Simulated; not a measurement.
# Does relaxation matter for the field gradients of Si with Nb replacing Si?

Start: a supercell of Si (diamond type, Fd-3m) built from an entry of the Crystallography Open Database (COD) (the entry's cell lengths or inner coordinates differ somewhat from later room-temperature determinations), with all atoms left at the host's positions.

```cif
data_NbSi53
_symmetry_space_group_name_H-M 'F-43m'
_symmetry_Int_Tables_number 216
_cell_length_a 16.2814
_cell_length_b 16.2814
_cell_length_c 16.2814
_cell_angle_alpha 90.000
_cell_angle_beta 90.000
_cell_angle_gamma 90.000
loop_
_atom_site_label
_atom_site_type_symbol
_atom_site_symmetry_multiplicity
_atom_site_Wyckoff_symbol
_atom_site_fract_x
_atom_site_fract_y
_atom_site_fract_z
Nb Nb 4 d 0.2500 0.7500 0.2500
Si2 Si 48 h 0.4167 0.7500 0.4167
Si5 Si 16 e 0.5833 0.5833 0.4167
Si9 Si 16 e 0.9167 0.4167 0.5833
Si15 Si 24 g 0.7500 0.4167 0.7500
Si28 Si 16 e 0.1667 0.8333 0.1667
Si30 Si 24 f 0.5000 0.8333 0.5000
Si32 Si 48 h 0.5000 0.6667 0.3333
Si41 Si 4 b 0.5000 0.5000 0.5000
Si45 Si 16 e 0.8333 0.3333 0.6667
```

One atom of each set is listed; the run and its k-mesh use a cell of 54 atoms with edges of 11.51, 11.51, 11.51 Å.

Computed with an electronic-structure code: DFT, PBE, plane waves and PAW, scalar-relativistic, 420 eV cutoff, Γ-centred 2×2×2 k-points, Fermi–Dirac smearing 0.01 eV, cell charge +1.

The largest force at the start is 2.2 eV/Å. Relaxing the ions at fixed cell moves them by 0.152 Å at most (atom 28, Si) and 0.046 Å rms.

```tsv
site	moved (Å)	first shell before	first shell after	V_zz before (10²¹ V/m²)	η before
Nb	0.000	4 Si at 2.35 Å	4 Si at 2.50 Å	0.00	–
Si2	0.038	4 Si at 2.35 Å	4 Si at 2.34 Å	1.33	0.09
Si5	0.002	4 Si at 2.35 Å	4 Si at 2.35 Å	-0.079	0.00
Si9	0.006	4 Si at 2.35 Å	4 Si at 2.35 Å	-0.034	0.00
Si15	0.005	4 Si at 2.35 Å	4 Si at 2.34–2.35 Å	-0.017	0.63
Si28	0.152	1 Nb at 2.35 Å, 3 Si at 2.35 Å	3 Si at 2.34 Å, 1 Nb at 2.50 Å	-3.84	0.00
Si30	0.006	4 Si at 2.35 Å	4 Si at 2.34–2.35 Å	0.78	0.12
Si32	0.012	4 Si at 2.35 Å	4 Si at 2.34–2.35 Å	0.11	0.37
```

Q: What are V_zz and η after the relaxation?

A: 

| site | V_zz after | η after | change of V_zz |
| --- | --- | --- | --- |
| Nb | 0.00 | – | 0.00 |
| Si2 | 1.42 | 0.11 | +0.09 |
| Si5 | -0.051 | 0.00 | +0.03 |
| Si9 | -0.16 | 0.00 | -0.12 |
| Si15 | -0.075 | 0.16 | – |
| Si28 | -2.40 | 0.00 | +1.44 |
| Si30 | 0.78 | 0.22 | 0.00 |
| Si32 | 0.24 | 0.87 | +0.13 |

The largest change of V_zz along a kept axis is on Si28, from -3.84 to -2.40. In per cent, |V_zz| changes by -38 on Si (all sites that start above 2). Where |V_zz| stays above 0.1 and the axes keep their order, η moves most on Si32, from 0.37 to 0.87. On Si15 the largest principal value lies along another axis in the second run, so the two V_zz can't be compared directly. Other sites with |V_zz| of 0.02 or less aren't listed.

The run isn't spin-polarised, and a state with spin may lie lower. The defect repeats with the cell of 54 atoms, so it feels its images: sites between two images don't show the values beside a lone defect, and zeros or small values of η there can come from the images' arrangement. A uniform background compensates the cell's charge. The defect cell has no gap above 0.1 eV on its mesh, so the values can hang on the smearing and the k-mesh. Without spin–orbit coupling (the program notes it for Nb) the gradients can shift by some per cent, and by up to a factor of two, as the program warns.
Before: The neighbours have not yet relaxed around the defect (largest force 2.2 eV/Å), so a real crystal will differ.
After: The relaxation keeps the site symmetry -43m of the start, so the impurity can't leave its site; a distortion that would localise the partly filled state isn't explored.

Run times: of two timed runs behind this (inputs of 54 atoms), the shorter needed 68 s of wall time and the longer 2.6 min, on one thread of Arm Neoverse V2. Launch command: `dft run input.yaml --threads 1 --pin off --max-ram 3072MiB --backend cpu --events-out ev --progress --plain --runs-dir out`. The machines were shared, so the times are rough. The program was a development build.
